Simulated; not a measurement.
Input:

Input:
```yaml
crystal:
  lattice:
    - [1.5903658154, -2.2879624909, 0.0]
    - [1.5903658154, 2.2879624909, 0.0]
    - [0.0, 0.0, 4.4364919795]
  atoms:
    - { symbol: Ta, position: [0.5, 0.5, 0.5] }
    - { symbol: Re, position: [0.0, 0.0, 0.0] }
kpoints:
  mp_grid: { grid: [16, 16, 9] }
hamiltonian:
  xc: r2scan
  pseudopotentials: { kind: paw }
scf:
  occupations: { method: gaussian, width: 0.1 }
relax:
  f_tol: 0.01
  max_steps: 60
  cell: { stress_tol: 0.015 }
output: { eigenvalues: true }
```

Output (shortened):

```
Pseudopotential: Ta, paw, valence charge 13
Pseudopotential: Re, paw, valence charge 15
Functional definition: r2SCAN
Crystal: 2 atoms, lattice volume = 32.286 Å³
Basis set: ecut = 500 eV, 801 PW (Γ), exchange–correlation on 96×96×144 points (64 copies of the dense FFT grid, shifted against one another)
Bands: 18, of which v1, the nominal top of the filled ones, is band 14 counted from 1 (13 counted from 0)
Symmetry: 8 space group operations
Space group: Cmmm (ITA 65), of the structure as read, at distance tolerance 3.2e-5 Å
k-points: 365 of 2304
SCF 1 converged in 7 iterations: F = -20825.644892 eV  dr2 = 1.06e-8
relax step   1: F+E_penalty+E_count = -20825.64489171 eV  Δ(F+E_penalty+E_count) = +0.000e0 eV  max|allowed force component| = 0.0 eV/Å  Δτ_max = 0.0000 Å  P = +0.076 GPa  Ω = 32.286 Å³  (7 SCF iters, dr2 threshold 1.00e-7 eV, accepted)
Crystal: 2 atoms, lattice volume = 32.304 Å³
SCF 2 converged in 6 iterations: F = -20825.644957 eV  dr2 = 4.09e-8
relax step   2: F+E_penalty+E_count = -20825.64495675 eV  Δ(F+E_penalty+E_count) = -6.504e-5 eV  max|allowed force component| = 0.0 eV/Å  Δτ_max = 0.0000 Å  P = -0.157 GPa  Ω = 32.304 Å³  energy of the carried Pulay correction = -5.049e-6 eV  (6 SCF iters, …
Crystal: 2 atoms, lattice volume = 32.282 Å³
SCF 3 converged in 5 iterations: F = -20825.645027 eV  dr2 = 7.21e-9
relax step   3: F+E_penalty+E_count = -20825.64502653 eV  Δ(F+E_penalty+E_count) = -6.978e-5 eV  max|allowed force component| = 0.0 eV/Å  Δτ_max = 0.0000 Å  P = +0.063 GPa  Ω = 32.282 Å³  energy of the carried Pulay correction = +1.720e-6 eV  (5 SCF iters, …
Crystal: 2 atoms, lattice volume = 32.292 Å³
SCF 4 converged in 5 iterations: F = -20825.645036 eV  dr2 = 4.85e-9
relax step   4: F+E_penalty+E_count = -20825.64503634 eV  Δ(F+E_penalty+E_count) = -9.804e-6 eV  max|allowed force component| = 0.0 eV/Å  Δτ_max = 0.0000 Å  P = -0.020 GPa  Ω = 32.292 Å³  energy of the carried Pulay correction = -1.527e-6 eV  (5 SCF iters, …
Crystal: 2 atoms, lattice volume = 32.288 Å³
SCF 5 converged in 4 iterations: F = -20825.645039 eV  dr2 = 1.17e-8
relax step   5: F+E_penalty+E_count = -20825.64503946 eV  Δ(F+E_penalty+E_count) = -3.126e-6 eV  max|allowed force component| = 0.0 eV/Å  Δτ_max = 0.0000 Å  P = +0.015 GPa  Ω = 32.288 Å³  energy of the carried Pulay correction = -1.767e-7 eV  (4 SCF iters, …
Crystal: 2 atoms, lattice volume = 32.290 Å³
SCF 6 converged in 4 iterations: F = -20825.645039 eV  dr2 = 3.87e-10
relax step   6: F+E_penalty+E_count = -20825.64503887 eV  Δ(F+E_penalty+E_count) = +5.913e-7 eV  max|allowed force component| = 0.0 eV/Å  Δτ_max = 0.0000 Å  P = -0.005 GPa  Ω = 32.290 Å³  energy of the carried Pulay correction = -8.455e-7 eV  (4 SCF iters, …
Crystal: 2 atoms, lattice volume = 32.290 Å³
SCF 7 converged in 5 iterations: F = -20825.645039 eV  dr2 = 1.23e-12
relax step   7: F+E_penalty+E_count = -20825.64503947 eV  Δ(F+E_penalty+E_count) = -5.975e-7 eV  max|allowed force component| = 0.0 eV/Å  Δτ_max = 0.0000 Å  P = -0.005 GPa  Ω = 32.290 Å³  stress off target by 7.65e-3 GPa  SCF on the basis re-selected at this …
SCF converged after 5 iterations
Stability not checked: this state was not tested for a lower state beside it, because too few of the mixer's solves of this state at the end of the SCF gave a …
Free energy (F): -20825.645039 eV
Harris-Foulkes:  -20825.645039 eV  (|F-HF|=0.00e0)
Internal energy: -20825.640943 eV  (E = F + TS)
E sigma→0 (E₀):  -20825.642991 eV
Entropy (-TS):   -0.004096 eV (-2.048 meV/atom)
Fermi energy:    21.753930 eV
--- Per-component energies (eV) ---
  E_band       = -208.576893
  E_kinetic    = 908.122405
  E_local      = -1337.532442  (includes V_loc(G=0)·N_el)
  E_nonlocal   = 64.745490
  E_hartree    = 476.451667
  E_xc         = -591.548804
  E_vxc        = -562.860110  (∫ρ·V_xc dr)
  E_paw        = -17112.504785  (= ΣΔE_a)
  E_vpaw       = -262.838324  (= ΣTr[D̂ρ^β])
  E_aug_tail   = 0.000046  (compensation charges beyond the density's cutoff)
  E_vtau       = 28.882705  (kinetic-family band-sum trace: ∫τ·v_τ [+ j·A + Jᵃ·Aᵃ] dr)
  E_ewald      = -3232.147368
  E_core_change = -1.227151  (= ΣΔE_core)
  E_smearing   = -0.004096  (= −TS)
  E_closure    =  0.000000  (closes the sum)
  Σ components = -20825.645039   (vs F -20825.645039, Δ=0.00e0)
--- Forces (eV/Å), atoms counted from 1 ---
  atom   1  Ta     0.00000000     0.00000000     0.00000000
  atom   2  Re     0.00000000     0.00000000     0.00000000
  max |Σ_I F_I| component: 0.0 eV/Å
--- Stress (GPa, compression-positive) ---
       -0.007648       0.000000       0.000000
        0.000000      -0.003367       0.000000
        0.000000       0.000000      -0.004504
  P = ⅓ Tr σ = -0.0052 GPa (-0.052 kbar)
--- Band table (eV; the first three rows and the last of 365) ---
  k-point 0: bands = ["-60.4813", "-47.6935", "-21.7464", "-21.4983", "-21.3406", "-13.6513", "-13.0962", "-12.8927", "11.8542", "15.4490", "17.9802", "20.1340", "20.4327", "21.2779", "22.6555", "23.0965", "23.1235", "25.4553"]
  k-point 1: bands = ["-60.4813", "-47.6936", "-21.7418", "-21.4980", "-21.3406", "-13.6632", "-13.0977", "-12.8927", "12.0113", "15.4705", "18.0241", "20.2729", "20.4415", "21.1935", "22.0631", "23.1042", "23.1999", "25.3652"]
  k-point 2: bands = ["-60.4812", "-47.6940", "-21.7301", "-21.4972", "-21.3406", "-13.6931", "-13.1016", "-12.8926", "12.4628", "15.4899", "18.1450", "20.3705", "20.6745", "20.9723", "21.2041", "22.9358", "23.0560", "25.1614"]
  k-point 364: bands = ["-60.4067", "-47.5396", "-22.1142", "-21.8055", "-21.5750", "-14.2476", "-13.6392", "-13.4882", "16.4742", "17.4801", "17.4868", "18.6630", "20.0251", "21.0999", "22.4273", "23.2803", "25.4069", "28.9287"]
--- Relaxed structure (6 steps of the walk, 6 accepted, 1 SCFs on fresh bases) ---
  F+E_penalty+E_count = -20825.64503947 eV   max|allowed force component| = 0.0 eV/Å   (the final SCF, on the basis selected at the relaxed cell)
  cell:  # Å, volume = 32.2902 Å³
    - [1.589991750628434, -2.2845424125508167, 0.0]
    - [1.589991750628434, 2.2845424125508167, 0.0]
    - [0.0, 0.0, 4.444739118126074]
  atoms:
    - { symbol: Ta, position: [0.49999999999999994, 0.49999999999999994, 0.4999999999999999] }
    - { symbol: Re, position: [0.0, 0.0, 5.659799424266695e-73] }
```

Cost: roughly 2.6 core-minutes on shared cores.

The workflow started from a Materials Project entry (that database holds measured and hypothetical structures alike); the Crystallography Open Database copy checked does not list it. With Ta and Re taken as one species the cell has the higher symmetry Im-3m, so it may be an ordered model of a mixed-site phase. Its standing as an ambient phase is unchecked. Symmetry was held in the r²SCAN relaxation; its stability against distortions is not shown here. The run is not spin-polarised. Spin–orbit coupling is left out wherever it is not named.

Potentials: the later of the program's two PAW sets.

The program is a plane-wave DFT code.
